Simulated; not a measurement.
A run. Input:

Input:
```yaml
crystal:
  lattice:
    - [3.1562325515, 0.0, 0.0]
    - [0.0, 3.1562325515, 0.0]
    - [0.0, 0.0, 4.4562388788]
  atoms:
    - { symbol: Si, position: [0.0, 0.0, 0.0] }
    - { symbol: C, position: [0.5, 0.0, 0.2362812884] }
    - { symbol: Ge, position: [0.5, 0.5, 0.5] }
    - { symbol: C, position: [0.0, 0.5, 0.7637187116] }
kpoints:
  mp_grid: { grid: [9, 9, 6] }
  band_path:
    path:
      - [[0.0, 0.0, 0.0], [0.0, 0.5, 0.0], [0.5, 0.5, 0.0], [0.0, 0.0, 0.0], [0.0, 0.0, 0.5], [0.0, 0.5, 0.5], [0.5, 0.5, 0.5], [0.0, 0.0, 0.5]]  # Γ-X-M-Γ-Z-R-A-Z
      - [[0.0, 0.5, 0.0], [0.0, 0.5, 0.5]]  # X-R
      - [[0.5, 0.5, 0.0], [0.5, 0.5, 0.5]]  # M-A
      - [VBM, CBM]
    npoints: 12
hamiltonian:
  xc: r2scan
  pseudopotentials: { paw: { folder: ./paw }, kind: paw }
scf:
  n_extra_bands: 8
  convergence: { dr2_threshold: 0.0000000001 }
  occupations: { method: fixed }
checkpoint: { write: static.run }
output:
  forces: true
  stress: true
  eigenvalues: true
  cutoff_correction: 700 eV
  dos:
    e_range: [-15.0, 12.0]
    de: 0.05
    nscf_kmesh: { grid: [13, 13, 10] }
    projected: { site_lists: { cell: [C, Ge, Si] } }
```

Output (shortened):

```
Pseudopotential: Si, paw, valence charge 4
Pseudopotential: C, paw, valence charge 4
Pseudopotential: Ge, paw, valence charge 14
Functional definition: r2SCAN
Crystal: 4 atoms, lattice volume = 44.392 Å³
Basis set: ecut = 500 eV, 1125 PW (Γ), exchange–correlation on 96×96×144 points (64 copies of the dense FFT grid, shifted against one another)
Bands: 21, of which v1, the nominal top of the filled ones, is band 13 counted from 1 (12 counted from 0)
Symmetry: 8 space group operations
Space group: P-4m2 (ITA 115), of the structure as read, at distance tolerance 3.5e-5 Å
k-points: 60 of 486 (time reversal used)
SCF iter   1: F=—  HF=-5446.957237 eV  |F-HF|=—  |Δ(HF+E_count)|=         —  Δρ=1.21e-1  dr2=7.77e0  dr2_τ=8.69e-1  ethr=3.10e-3  ⟨swp⟩=4.3  Hψ=5522  notcnv=0  defer=332
preconditioner: auto → none
SCF iter   2: F=—  HF=-5445.113344 eV  |F-HF|=—  |Δ(HF+E_count)|=    1.84e0  Δρ=4.25e-2  dr2=4.61e-1  dr2_τ=1.85e-1  ethr=3.10e-3  ⟨swp⟩=2.8  Hψ=2618  notcnv=0  defer=355
SCF iter   3: F=—  HF=-5445.130675 eV  |F-HF|=—  |Δ(HF+E_count)|=   1.73e-2  Δρ=1.92e-2  dr2=8.78e-2  dr2_τ=2.89e-3  ethr=1.77e-3  ⟨swp⟩=2.4  Hψ=1889  notcnv=0  defer=354
SCF iter   4: F=—  HF=-5445.154369 eV  |F-HF|=—  |Δ(HF+E_count)|=   2.37e-2  Δρ=6.18e-3  dr2=2.12e-2  dr2_τ=1.83e-4  ethr=3.38e-4  ⟨swp⟩=2.1  Hψ=1986  notcnv=0  defer=360
SCF iter   5: F=—  HF=-5445.147026 eV  |F-HF|=—  |Δ(HF+E_count)|=   7.34e-3  Δρ=9.29e-4  dr2=2.91e-4  dr2_τ=5.84e-6  ethr=8.16e-5  ⟨swp⟩=2.2  Hψ=2049  notcnv=0  defer=360
SCF iter   6: F=—  HF=-5445.146971 eV  |F-HF|=—  |Δ(HF+E_count)|=   5.53e-5  Δρ=2.54e-4  dr2=1.34e-5  dr2_τ=5.44e-7  ethr=1.12e-6  ⟨swp⟩=2.0  Hψ=2078  notcnv=0  defer=360
SCF iter   7: F=—  HF=-5445.146983 eV  |F-HF|=—  |Δ(HF+E_count)|=   1.16e-5  Δρ=5.95e-5  dr2=1.61e-6  dr2_τ=1.42e-8  ethr=5.14e-8  ⟨swp⟩=2.0  Hψ=1570  notcnv=0  defer=164
SCF iter   8: F=—  HF=-5445.146984 eV  |F-HF|=—  |Δ(HF+E_count)|=   1.33e-6  Δρ=8.21e-6  dr2=1.21e-8  dr2_τ=3.87e-10  ethr=6.19e-9  ⟨swp⟩=2.0  Hψ=1622  notcnv=0  defer=161
SCF iter  10: F=-5445.146984 eV  HF=-5445.146984 eV  |F-HF|=1.82e-12  |Δ(HF+E_count)|=  8.37e-11  Δρ=1.05e-7  dr2=2.78e-12  dr2_τ=7.34e-14  ethr=1.00e-12  ⟨swp⟩=11.5  Hψ=7554  notcnv=0
SCF 1 converged in 10 iterations: F = -5445.146984 eV  dr2 = 2.78e-12
NSCF: frozen V_eff on 40 k-points
NSCF: frozen V_eff on 40 k-points
NSCF: frozen V_eff on 40 k-points
NSCF: frozen V_eff on 40 k-points
NSCF: frozen V_eff on 17 k-points
NSCF: frozen V_eff on 11 k-points
NSCF: frozen V_eff on 10 k-points
NSCF: frozen V_eff on 10 k-points
NSCF: frozen V_eff on 10 k-points
NSCF: frozen V_eff on 10 k-points
NSCF: frozen V_eff on 124 k-points
NSCF: frozen V_eff on 168 k-points
SCF converged after 10 iterations
Free energy (F): -5445.146984 eV
Harris-Foulkes:  -5445.146984 eV  (|F-HF|=1.82e-12)
Internal energy: -5445.146984 eV  (E = F + TS)
E sigma→0 (E₀):  -5445.146984 eV
Estimated correction to a cutoff of 700 eV: -0.004637 eV
Fermi energy:    10.367863 eV
--- Per-component energies (eV) ---
  E_band       = -79.183756
  E_kinetic    = 313.717833
  E_local      = -2404.534185  (includes V_loc(G=0)·N_el)
  E_nonlocal   = 288.558177
  E_hartree    = 1143.400690
  E_xc         = -213.838704
  E_vxc        = -249.837626  (∫ρ·V_xc dr)
  E_paw        = -2751.225250  (= ΣΔE_a)
  E_vpaw       = -326.102872  (= ΣTr[D̂ρ^β])
  E_aug_tail   = 0.000012  (compensation charges beyond the density's cutoff)
  E_vtau       = 12.213539  (kinetic-family band-sum trace: ∫τ·v_τ [+ j·A + Jᵃ·Aᵃ] dr)
  E_ewald      = -1820.013814
  E_core_change = -1.211742  (= ΣΔE_core)
  E_smearing   =  0.000000  (= −TS)
  E_closure    =  0.000000  (closes the sum)
  Σ components = -5445.146984   (vs F -5445.146984, Δ=0.00e0)
  [band-id]    e_kinetic+e_local+e_nonlocal+2·e_hartree+e_vxc+e_vpaw+e_augmentation_tail+e_vtau = -79.183742   (vs E_band -79.183756, Δ=1.33e-5)
--- Forces (eV/Å), atoms counted from 1 ---
  atom   1  Si     0.00000000     0.00000000     0.00000000
  atom   2  C      0.00000000     0.00000000     0.00004341
  atom   3  Ge     0.00000000     0.00000000     0.00000000
  atom   4  C      0.00000000     0.00000000    -0.00004341
  max |Σ_I F_I| component: 5.55e-17 eV/Å
--- Stress (GPa, compression-positive) ---
       -0.003047       0.000000       0.000000
        0.000000      -0.003047       0.000000
        0.000000       0.000000       0.007532
  P = ⅓ Tr σ = 0.0005 GPa (0.005 kbar)
--- Band table (eV; the first three rows and the last of 60) ---
  k-point 0: bands = ["-14.3358", "-14.2356", "-14.2356", "-14.1970", "-14.1724", "-5.9844", "-0.8458", "1.7725", "6.7180", "6.7180", "10.0502", "10.3679", "10.3679", "12.5188", "14.4682", "15.6338", "17.5342", "17.5342", "17.5570", "24.6501", "24.6501"]
  k-point 1: bands = ["-14.3359", "-14.2359", "-14.2359", "-14.1963", "-14.1724", "-5.8010", "-1.7641", "2.8435", "6.8799", "6.8799", "9.5334", "9.9807", "9.9807", "12.6215", "14.7914", "16.1493", "17.0345", "18.0762", "18.0762", "23.7332", "24.0889"]
  k-point 2: bands = ["-14.3361", "-14.2363", "-14.2363", "-14.1948", "-14.1724", "-5.2559", "-3.1533", "4.6484", "7.3429", "7.3429", "8.2483", "9.1304", "9.1304", "13.2488", "15.5405", "15.8337", "16.9970", "19.3721", "19.3721", "21.5969", "22.7561"]
  k-point 59: bands = ["-14.2763", "-14.2755", "-14.2215", "-14.1978", "-14.1569", "-0.8297", "-0.8056", "2.1937", "2.6654", "4.7852", "4.9275", "5.9638", "6.1311", "16.0800", "16.0908", "18.3763", "19.3013", "19.6125", "20.2315", "21.1412", "21.3389"]
```

Cost: very roughly 50 core-seconds on shared cores.

The start of the workflow was typed in or built on a structure type; neither database checked (COD, Materials Project) lists it. Its standing as an ambient phase is unchecked. The cell was relaxed with r²SCAN under the symmetry of its start; its stability against distortions is not shown here. Scalar-relativistic: spin–orbit coupling is off unless named, which matters more the heavier the elements.

Potentials: the earlier of the program's two PAW sets. The files were generated under PBE; for other functionals the program regenerates the frozen cores, and for LDA and PBEsol the local potential too.

The program is a plane-wave DFT code.
